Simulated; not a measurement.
Mixing Gd and Bi in the structure of GdCuSi

Computed with a plane-wave PAW code (scalar-relativistic, PAW set soft_2): PBEsol, collinear spin where a start has a moment, 420 eV cutoff, k-mesh 6×6×4.

End member GdCuSi, relaxed:

```
Gd Si Cu
1.0
     0.00000    7.12093    0.00000
     6.16691   -3.56047    0.00000
     0.00000    0.00000   -7.54475
Gd Si Cu
6 6 6
Cartesian
  2.0556 3.5605 0.0000
  0.0000 0.0000 0.0000
  4.1113 0.0000 0.0000
  0.0000 0.0000 -3.7724
  4.1113 0.0000 -3.7724
  2.0556 3.5605 -3.7724
  2.0556 1.1868 -5.6588
  0.0000 4.7473 -5.6588
  4.1113 -2.3736 -5.6588
  0.0000 2.3736 -1.8859
  4.1113 2.3736 -1.8859
  2.0556 -1.1868 -1.8859
  0.0000 2.3736 -5.6578
  4.1113 2.3736 -5.6578
  2.0556 -1.1868 -5.6578
  2.0556 1.1868 -1.8869
  0.0000 4.7473 -1.8869
  4.1113 -2.3736 -1.8869
```

The end members, relaxed in this structure: Gd: 18.41 Å³ an atom; Bi: 19.40 Å³ an atom. The 6 Gd sites of a small cell are then shared in one or more ways, and cell and atoms relax.

| sites taken | mixing energy (meV a mixed site) | volume (Å³ an atom) | volume over the mean of the ends (%) | moment (μB) |
| --- | --- | --- | --- | --- |
| 1 Gd, 5 Bi | 0.0 | 19.25 | 0.1 | 7.1 |

Mixing costs or gains less than 20 meV a site, which is within the noise of k mesh and relaxation, so the sign isn't settled. Ideal mixing entropy is worth up to 18 meV a site at 300 K and 60 meV at 1000 K, so the crystal should mix when hot. The end members were relaxed in their own small cells and meshes; in the cell and mesh used here they stand at -0.03 and 0.11 GPa, the mixed cells at up to 0.11 GPa, so excess volumes under about 1 % aren't settled.

One relaxed mixed cell (GdCu6Si6Bi5):

```
mixed
1.0
     0.0009    6.9672   -0.0005
     6.0339   -3.4828    0.0001
     0.0002    0.0006   -8.2417
Bi Gd Si Cu
5 1 6 6
Direct
  0.6684 0.3350 0.0004
  0.0011 0.0017 0.0006
  0.3348 0.6682 0.0007
  0.0003 0.9995 0.5003
  0.3334 0.6659 0.5005
  0.6671 0.3341 0.5008
  0.3385 0.3338 0.7473
  0.6675 0.0055 0.7474
  0.9958 0.6627 0.7474
  0.3388 0.0056 0.2537
  0.6673 0.6624 0.2535
  0.9955 0.3338 0.2537
  0.3294 0.9959 0.7551
  0.6670 0.6718 0.7558
  0.0053 0.3342 0.7556
  0.3291 0.3340 0.2464
  0.6671 0.9958 0.2468
  0.0055 0.6721 0.2462
```

Caveats: Gd without a U keeps its half-filled shell, but its 4f levels lie too near the Fermi level; open f or d shells may hold a state above the lowest; a small cell repeats its arrangement periodically, so this isn't a truly random crystal; the end members kept the symmetry of the structure while the mixed cells were free to distort, which can lower these; the end members relaxed to cells of unlike shape, which enters the mixing energy; an end member made by putting another element on the site need not exist, and other phases weren't compared.

Wall times, where recorded: PBEsol single point (2 runs, 18 atoms), 7.3 to 48 s each; PBEsol cell relaxation (3 runs, 6 to 18 atoms), 6.9 s to 14 min each. They ran on 8 threads of Arm Neoverse V2. Launch command: `dft run input.yaml --threads 8 --pin off --max-ram 14336MiB --backend cpu --events-out ev --progress --plain --runs-dir out`. Each time covers all that its run computed. The hosts were shared, so the times are rough. The program was a development build.
